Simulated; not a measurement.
A run. Input:

Input:
```yaml
crystal:
  lattice:
    - [6.386542593, 0.0, 0.0]
    - [0.0, 7.8931120791, 0.0]
    - [0.0, 0.0, 5.752327842]
  atoms:
    - { symbol: Sr, position: [0.5829219519, 0.8792735749, 0.9767031207] }
    - { symbol: Sr, position: [0.4170780481, 0.1207264251, 0.4767031207] }
    - { symbol: Sr, position: [0.9170780481, 0.3792735749, 0.4767031207] }
    - { symbol: Sr, position: [0.0829219519, 0.6207264251, 0.9767031207] }
    - { symbol: Hf, position: [0.0648387331, 0.1263215481, 0.9953802822] }
    - { symbol: Hf, position: [0.9351612669, 0.8736784519, 0.4953802822] }
    - { symbol: Hf, position: [0.4351612669, 0.6263215481, 0.4953802822] }
    - { symbol: Hf, position: [0.5648387331, 0.3736784519, 0.9953802822] }
    - { symbol: N, position: [0.6192836674, 0.8373495482, 0.4287753211] }
    - { symbol: N, position: [0.3807163326, 0.1626504518, 0.9287753211] }
    - { symbol: N, position: [0.8807163326, 0.3373495482, 0.9287753211] }
    - { symbol: N, position: [0.1192836674, 0.6626504518, 0.4287753211] }
    - { symbol: N, position: [0.5453823133, 0.4084141574, 0.3451612761] }
    - { symbol: N, position: [0.4546176867, 0.5915858426, 0.8451612761] }
    - { symbol: N, position: [0.9546176867, 0.9084141574, 0.8451612761] }
    - { symbol: N, position: [0.0453823133, 0.0915858426, 0.3451612761] }
kpoints:
  mp_grid: { grid: [5, 4, 5] }
hamiltonian:
  xc: r2scan
  pseudopotentials: { paw: { folder: ./paw }, kind: paw }
scf:
  occupations: { method: gaussian, width: 0.01 }
relax:
  f_tol: 0.002
  max_steps: 60
  cell: { stress_tol: 0.015 }
output: { eigenvalues: true }
```

Output (shortened):

```
Pseudopotential: Sr, paw, valence charge 10
Pseudopotential: Hf, paw, valence charge 26
Pseudopotential: N, paw, valence charge 5
Functional definition: r2SCAN
Crystal: 16 atoms, lattice volume = 289.973 Å³
Basis set: ecut = 500 eV, 7411 PW (Γ), exchange–correlation on 192×240×180 points (64 copies of the dense FFT grid, shifted against one another)
Bands: 111, of which v1, the nominal top of the filled ones, is band 92 counted from 1 (91 counted from 0)
Symmetry: 4 space group operations
Space group: Pna21 (ITA 33), of the structure as read, at distance tolerance 6.6e-5 Å
k-points: 27 of 100 (time reversal used)
SCF iter   1: F=—  HF=-80261.203209 eV  |F-HF|=—  |Δ(HF+E_count)|=         —  Δρ=6.31e-2  dr2=1.57e1  dr2_τ=2.07e0  ethr=3.10e-3  ⟨swp⟩=7.2  Hψ=12660  notcnv=0  defer=72
preconditioner: auto → Resta (q_TF=auto, 2.529 Å⁻¹)
SCF iter   2: F=—  HF=-80258.947871 eV  |F-HF|=—  |Δ(HF+E_count)|=    2.26e0  Δρ=3.47e-2  dr2=2.83e0  dr2_τ=4.72e-1  ethr=3.10e-3  ⟨swp⟩=2.9  Hψ=5371  notcnv=0  defer=353
SCF iter   3: F=—  HF=-80259.631371 eV  |F-HF|=—  |Δ(HF+E_count)|=   6.84e-1  Δρ=1.55e-2  dr2=9.63e-1  dr2_τ=5.98e-2  ethr=1.54e-3  ⟨swp⟩=2.3  Hψ=3599  notcnv=0  defer=353
SCF iter   4: F=—  HF=-80259.706514 eV  |F-HF|=—  |Δ(HF+E_count)|=   7.51e-2  Δρ=3.49e-3  dr2=2.80e-2  dr2_τ=1.66e-3  ethr=5.24e-4  ⟨swp⟩=3.0  Hψ=4886  notcnv=0  defer=353
SCF iter   5: F=—  HF=-80259.735888 eV  |F-HF|=—  |Δ(HF+E_count)|=   2.94e-2  Δρ=2.44e-3  dr2=1.63e-2  dr2_τ=2.31e-3  ethr=1.52e-5  ⟨swp⟩=3.0  Hψ=5448  notcnv=0  defer=353
SCF iter   6: F=—  HF=-80259.721189 eV  |F-HF|=—  |Δ(HF+E_count)|=   1.47e-2  Δρ=3.91e-4  dr2=5.65e-4  dr2_τ=9.29e-5  ethr=8.87e-6  ⟨swp⟩=3.0  Hψ=5421  notcnv=0  defer=353
SCF iter   7: F=—  HF=-80259.721356 eV  |F-HF|=—  |Δ(HF+E_count)|=   1.67e-4  Δρ=1.41e-4  dr2=7.30e-5  dr2_τ=1.15e-5  ethr=3.07e-7  ⟨swp⟩=2.0  Hψ=5169  notcnv=0  defer=353
SCF iter   8: F=—  HF=-80259.721393 eV  |F-HF|=—  |Δ(HF+E_count)|=   3.69e-5  Δρ=7.16e-5  dr2=1.79e-5  dr2_τ=1.87e-6  ethr=3.97e-8  ⟨swp⟩=2.0  Hψ=4617  notcnv=0  defer=353
SCF iter  11: F=-80259.721391 eV  HF=-80259.721391 eV  |F-HF|=7.28e-10  |Δ(HF+E_count)|=   2.12e-9  Δρ=1.93e-6  dr2=1.23e-8  dr2_τ=8.20e-10  ethr=5.43e-11  ⟨swp⟩=15.1  Hψ=18671  notcnv=0
SCF 1 converged in 11 iterations: F = -80259.721391 eV  dr2 = 1.23e-8
relax step   1: F+E_penalty+E_count = -80259.72139113 eV  Δ(F+E_penalty+E_count) = +0.000e0 eV  max|allowed force component| = 2.720e-3 eV/Å  Δτ_max = 0.0000 Å  P = +0.001 GPa  Ω = 289.973 Å³  (11 SCF iters, dr2 threshold 1.00e-7 eV, accepted)
Crystal: 16 atoms, lattice volume = 289.969 Å³
iter 1 solved again at ethr=3.39e-9 eV; its pass at ethr=3.10e-3 eV (dr2=6.25e-6 eV) is discarded
SCF iter   1: F=—  HF=-80259.721358 eV  |F-HF|=—  |Δ(HF+E_count)|=         —  Δρ=7.34e-5  dr2=6.38e-6  dr2_τ=1.23e-4  ethr=3.39e-9  ⟨swp⟩=3.5  Hψ=11595  notcnv=0
preconditioner: auto → Resta (q_TF=auto, 2.529 Å⁻¹)
SCF iter   2: F=—  HF=-80259.721395 eV  |F-HF|=—  |Δ(HF+E_count)|=   3.70e-5  Δρ=4.07e-5  dr2=2.11e-6  dr2_τ=1.87e-7  ethr=3.39e-9  ⟨swp⟩=2.0  Hψ=5481  notcnv=0
SCF iter   3: F=—  HF=-80259.721395 eV  |F-HF|=—  |Δ(HF+E_count)|=   1.04e-7  Δρ=6.68e-6  dr2=1.07e-7  dr2_τ=2.35e-8  ethr=1.15e-9  ⟨swp⟩=2.2  Hψ=5326  notcnv=0
SCF iter   4: F=—  HF=-80259.721395 eV  |F-HF|=—  |Δ(HF+E_count)|=   1.03e-7  Δρ=3.03e-6  dr2=2.36e-8  dr2_τ=3.17e-9  ethr=5.82e-11  ⟨swp⟩=2.0  Hψ=5290  notcnv=0
SCF iter   5: F=—  HF=-80259.721395 eV  |F-HF|=—  |Δ(HF+E_count)|=   8.41e-9  Δρ=1.35e-6  dr2=5.55e-9  dr2_τ=6.45e-10  ethr=1.28e-11  ⟨swp⟩=2.0  Hψ=4617  notcnv=0
SCF iter   6: F=—  HF=-80259.721395 eV  |F-HF|=—  |Δ(HF+E_count)|=   1.25e-9  Δρ=5.87e-7  dr2=1.15e-9  dr2_τ=5.57e-11  ethr=3.02e-12  ⟨swp⟩=2.0  Hψ=4552  notcnv=0
SCF iter   7: F=-80259.721395 eV  HF=-80259.721395 eV  |F-HF|=0.00e0  |Δ(HF+E_count)|=  1.16e-10  Δρ=1.96e-7  dr2=1.04e-10  dr2_τ=1.48e-11  ethr=1.00e-12  ⟨swp⟩=7.2  Hψ=13717  notcnv=0
SCF 2 converged in 7 iterations: F = -80259.721395 eV  dr2 = 1.04e-10
relax step   2: F+E_penalty+E_count = -80259.72139484 eV  Δ(F+E_penalty+E_count) = -3.709e-6 eV  max|allowed force component| = 1.700e-3 eV/Å  Δτ_max = 0.0006 Å  P = +0.000 GPa  Ω = 289.969 Å³  energy of the carried Pulay correction = +6.943e-7 eV  (7 SCF …
Crystal: 16 atoms, lattice volume = 289.969 Å³
iter 1 solved again at ethr=3.14e-7 eV; its pass at ethr=3.10e-3 eV (dr2=5.78e-4 eV) is discarded
SCF iter   1: F=—  HF=-80259.721385 eV  |F-HF|=—  |Δ(HF+E_count)|=         —  Δρ=1.54e-6  dr2=2.54e-9  dr2_τ=1.67e-9  ethr=3.14e-7  ⟨swp⟩=5.2  Hψ=25261  notcnv=0
preconditioner: auto → Resta (q_TF=auto, 2.529 Å⁻¹)
SCF iter   2: F=—  HF=-80259.721393 eV  |F-HF|=—  |Δ(HF+E_count)|=   8.29e-6  Δρ=7.54e-7  dr2=7.22e-10  dr2_τ=1.61e-9  ethr=1.38e-12  ⟨swp⟩=5.1  Hψ=11059  notcnv=0
SCF iter   3: F=—  HF=-80259.721393 eV  |F-HF|=—  |Δ(HF+E_count)|=  8.73e-11  Δρ=5.12e-7  dr2=3.23e-10  dr2_τ=1.85e-10  ethr=1.00e-12  ⟨swp⟩=1.0  Hψ=2997  notcnv=0
SCF iter   4: F=—  HF=-80259.721393 eV  |F-HF|=—  |Δ(HF+E_count)|=  5.82e-11  Δρ=1.82e-7  dr2=5.14e-11  dr2_τ=1.81e-11  ethr=1.00e-12  ⟨swp⟩=1.0  Hψ=2997  notcnv=0
SCF iter   5: F=-80259.721393 eV  HF=-80259.721393 eV  |F-HF|=0.00e0  |Δ(HF+E_count)|=  2.91e-11  Δρ=3.88e-8  dr2=4.63e-12  dr2_τ=5.84e-13  ethr=1.00e-12  ⟨swp⟩=7.7  Hψ=18471  notcnv=0
SCF 3 converged in 5 iterations: F = -80259.721393 eV  dr2 = 4.63e-12
relax step   3: F+E_penalty+E_count = -80259.72139341 eV  Δ(F+E_penalty+E_count) = +1.425e-6 eV  max|allowed force component| = 1.699e-3 eV/Å  Δτ_max = 0.0000 Å  P = +0.000 GPa  Ω = 289.969 Å³  stress off target by 1.40e-3 GPa  SCF on the basis re-selected at …
basis re-selected at this cell: Δ(F+E_penalty+E_count) = +1.425e-6 eV, ΔP = +0.000 GPa vs the last step
the relaxation is at rest under the 4 symmetry operations that the run kept from its start: a minimum is not shown …
SCF converged after 5 iterations
Stability not checked: this state was not tested for a lower state beside it, because too few of the mixer's solves of this state at the end of the SCF gave a …
Free energy (F): -80259.721393 eV
Harris-Foulkes:  -80259.721393 eV  (|F-HF|=0.00e0)
Internal energy: -80259.721393 eV  (E = F + TS)
E sigma→0 (E₀):  -80259.721393 eV
Fermi energy:    10.770925 eV
--- Per-component energies (eV) ---
  E_band       = -977.510355
  E_kinetic    = 3599.673467
  E_local      = -37834.298022  (includes V_loc(G=0)·N_el)
  E_nonlocal   = 1440.448084
  E_hartree    = 17388.077953
  E_xc         = -2143.870989
  E_vxc        = -2478.295091  (∫ρ·V_xc dr)
  E_paw        = -42775.188695  (= ΣΔE_a)
  E_vpaw       = -612.836955  (= ΣTr[D̂ρ^β])
  E_aug_tail   = 0.000271  (compensation charges beyond the density's cutoff)
  E_vtau       = 131.641926  (kinetic-family band-sum trace: ∫τ·v_τ [+ j·A + Jᵃ·Aᵃ] dr)
  E_ewald      = -19935.029016
  E_core_change = 0.465553  (= ΣΔE_core)
  E_smearing   =  0.000000  (= −TS)
  E_closure    =  0.000000  (closes the sum)
  Σ components = -80259.721393   (vs F -80259.721393, Δ=0.00e0)
  [band-id]    e_kinetic+e_local+e_nonlocal+2·e_hartree+e_vxc+e_vpaw+e_augmentation_tail+e_vtau = -977.510414   (vs E_band -977.510355, Δ=-5.97e-5)
--- Forces (eV/Å), atoms counted from 1 ---
  atom   1  Sr    -0.00001056    -0.00003542     0.00056639
  atom   2  Sr     0.00001056     0.00003542     0.00056639
  atom   3  Sr     0.00001056    -0.00003542     0.00056639
  atom   4  Sr    -0.00001056     0.00003542     0.00056639
  atom   5  Hf     0.00144944     0.00024661    -0.00170256
  atom   6  Hf    -0.00144944    -0.00024661    -0.00170256
  atom   7  Hf    -0.00144944     0.00024661    -0.00170256
  atom   8  Hf     0.00144944    -0.00024661    -0.00170256
  atom   9  N     -0.00015324    -0.00055827     0.00015441
  atom  10  N      0.00015324     0.00055827     0.00015441
  atom  11  N      0.00015324    -0.00055827     0.00015441
  atom  12  N     -0.00015324     0.00055827     0.00015441
  atom  13  N     -0.00047304    -0.00013199     0.00096735
  atom  14  N      0.00047304     0.00013199     0.00096735
  atom  15  N      0.00047304    -0.00013199     0.00096735
  atom  16  N     -0.00047304     0.00013199     0.00096735
  max |Σ_I F_I| component: 5.76e-5 eV/Å
--- Stress (GPa, compression-positive) ---
       -0.001244       0.000000       0.000000
        0.000000       0.001402       0.000000
        0.000000       0.000000       0.000571
  P = ⅓ Tr σ = 0.0002 GPa (0.002 kbar)
--- Band table (eV; the first three rows and the last of 27) ---
  k-point 0: bands = ["-52.2432", "-52.2402", "-52.2379", "-52.2348", "-25.1416", "-25.1142", "-25.0968", "-25.0694", "-20.5224", "-20.5117", "-20.4497", "-20.4321", "-20.4295", "-20.3919", "-20.3659", "-20.3583", "-20.3466", "-20.3218", "-20.2981", …
  k-point 1: bands = ["-52.2427", "-52.2396", "-52.2384", "-52.2353", "-25.1375", "-25.1098", "-25.1012", "-25.0736", "-20.5175", "-20.5066", "-20.4607", "-20.4414", "-20.4277", "-20.4027", "-20.3629", "-20.3548", "-20.3359", "-20.3205", "-20.2967", …
  k-point 2: bands = ["-52.2414", "-52.2397", "-52.2383", "-52.2367", "-25.1264", "-25.1126", "-25.0984", "-25.0846", "-20.5037", "-20.4908", "-20.4830", "-20.4659", "-20.4226", "-20.4148", "-20.3564", "-20.3523", "-20.3235", "-20.3192", "-20.2931", …
  k-point 26: bands = ["-52.2400", "-52.2400", "-52.2381", "-52.2381", "-25.1139", "-25.1139", "-25.0974", "-25.0973", "-20.4997", "-20.4978", "-20.4795", "-20.4771", "-20.3936", "-20.3930", "-20.3704", "-20.3693", "-20.3137", "-20.3136", "-20.3030", …
--- Relaxed structure (2 steps of the walk, 2 accepted, 1 SCFs on fresh bases) ---
  F+E_penalty+E_count = -80259.72139341 eV   max|allowed force component| = 1.699e-3 eV/Å   (the final SCF, on the basis selected at the relaxed cell)
  cell:  # Å, volume = 289.9686 Å³
    - [6.386173358039101, 0.0, 0.0]
    - [0.0, 7.893531808437178, 0.0]
    - [0.0, 0.0, 5.752265604855095]
  atoms:
    - { symbol: Sr, position: [0.5828519720574563, 0.8792694265791492, 0.9766855233588604] }
    - { symbol: Sr, position: [0.4171480279425436, 0.12073057342085074, 0.47668552335886044] }
    - { symbol: Sr, position: [0.9171480279425436, 0.37926942657914936, 0.47668552335886044] }
    - { symbol: Sr, position: [0.08285197205745633, 0.6207305734208507, 0.9766855233588604] }
    - { symbol: Hf, position: [0.06476738489666481, 0.12631491945880044, 0.9953896947544453] }
    - { symbol: Hf, position: [0.9352326151033352, 0.8736850805411996, 0.49538969475444555] }
    - { symbol: Hf, position: [0.4352326151033352, 0.6263149194588005, 0.49538969475444555] }
    - { symbol: Hf, position: [0.5647673848966647, 0.3736850805411996, 0.9953896947544453] }
    - { symbol: N, position: [0.6193364372055755, 0.8373391157615248, 0.4287449777013007] }
    - { symbol: N, position: [0.38066356279442437, 0.16266088423847525, 0.9287449777013006] }
    - { symbol: N, position: [0.8806635627944244, 0.3373391157615248, 0.9287449777013006] }
    - { symbol: N, position: [0.11933643720557556, 0.6626608842384752, 0.4287449777013007] }
    - { symbol: N, position: [0.545468525928822, 0.4084163299391066, 0.3451998042853932] }
    - { symbol: N, position: [0.45453147407117794, 0.5915836700608935, 0.8451998042853932] }
    - { symbol: N, position: [0.9545314740711781, 0.9084163299391066, 0.8451998042853932] }
    - { symbol: N, position: [0.04546852592882197, 0.0915836700608934, 0.3451998042853932] }
```

Cost: very roughly 12 core-minutes on shared cores.

Space group Pna2_1. The start of the workflow was typed in or built on a structure type; neither database checked (COD, Materials Project) lists it. Whether it is the stable phase at ambient conditions was not checked. The cell was relaxed with r²SCAN under the symmetry of its start; its stability against distortions is not shown here. No spin polarisation was allowed. Spin–orbit coupling is left out wherever it is not named.

Potentials: the earlier of the program's two PAW sets. The files were generated under PBE; for other functionals the program regenerates the frozen cores, and for LDA and PBEsol the local potential too.

The program is a plane-wave DFT code.
